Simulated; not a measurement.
Co:
```
CELL_PARAMETERS angstrom
      2.45593     0.00000     0.00000
     -1.22797     2.12690     0.00000
      0.00000     0.00000     3.96777
ATOMIC_POSITIONS crystal
  Co 0.33333 0.66667 0.75000
  Co 0.66667 0.33333 0.25000
```
Starting moments (μB, in the order of the atoms Co Co): 1.6 1.6.

Relaxed with plane-wave PAW PBEsol. Indices refer to the conventional cell of P6_3/mmc, a = b = 2.4559 Å, c = 3.9678 Å, α = β = 90.00°, γ = 120.00°.

Problem. Simulate the powder diffraction pattern (Cu Kα, λ = 1.54184 Å; lines above 1 %) up to 2θ = 90°.

Solution. Simulated powder pattern, Cu Kα, λ = 1.54184 Å (kinematic, ideal powder, no thermal factors, no anomalous dispersion; the 30 strongest lines at most, above 1 %, up to 2θ = 90°):

```json
[
 {"2θ (°)": "42.50", "d (Å)": "2.127", "I/Imax (%)": "25", "hkl": "(1 0 -1 0)"},
 {"2θ (°)": "45.73", "d (Å)": "1.984", "I/Imax (%)": "27", "hkl": "(0002)"},
 {"2θ (°)": "48.57", "d (Å)": "1.875", "I/Imax (%)": "100", "hkl": "(1 0 -1 1)"},
 {"2θ (°)": "64.20", "d (Å)": "1.451", "I/Imax (%)": "13", "hkl": "(1 0 -1 2)"},
 {"2θ (°)": "77.78", "d (Å)": "1.228", "I/Imax (%)": "14", "hkl": "(1 1 -2 0)"},
 {"2θ (°)": "86.69", "d (Å)": "1.123", "I/Imax (%)": "16", "hkl": "(1 0 -1 3)"}
]
```

The PBEsol relaxation kept the symmetry of its start. Spin order of the final state: ferromagnetic, chosen from 5 collinear starts compared on coarse meshes (ties went to the first, and starts can fall back to one state), not a proven ground state. Textbook magnetic order: ferromagnetic. Axis ratios of metals converge slowly with the k-mesh, so a and c are less sure than the volume.

Potentials: the earlier of the program's two PAW sets. The files were generated under PBE; for other functionals the program regenerates the frozen cores, and for LDA and PBEsol the local potential too.
